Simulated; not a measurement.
Consider the following.

LiCl:
```cif
data_Cl4Li4
_chemical_formula_sum 'Li4 Cl4'
_space_group_name_H-M_alt 'Fm-3m'
_space_group_IT_number 225
_space_group_name_Hall '-F 4 2 3'
_cell_length_a 4.96457
_cell_length_b 4.96457
_cell_length_c 4.96457
_cell_angle_alpha 90.000
_cell_angle_beta 90.000
_cell_angle_gamma 90.000
loop_
_atom_site_label
_atom_site_type_symbol
_atom_site_symmetry_multiplicity
_atom_site_Wyckoff_symbol
_atom_site_fract_x
_atom_site_fract_y
_atom_site_fract_z
_atom_site_occupancy
Li1 Li 4 a 0.00000 0.00000 0.00000 1
Cl1 Cl 4 b 0.50000 0.50000 0.50000 1
```
(The calculation used a cell of 2 atoms; values per cell refer to that cell.)

This is the LDA-relaxed structure.

### Question
All from LDA (plane waves, PAW), unless another level is named. Predict the static dielectric constant ε0 (ions relaxed, cell fixed).

### Answer
10.4.

### Question
What about the electronic dielectric constant ε∞ (DFPT)?

### Answer
3.18.

### Question
Give the Born charges (a third of the trace).

### Answer
Li +1.16, Cl -1.16 e.

The cell was relaxed with LDA under the symmetry of its start; phonons on a q-mesh show no instability.

Potentials: the later of the program's two PAW sets.
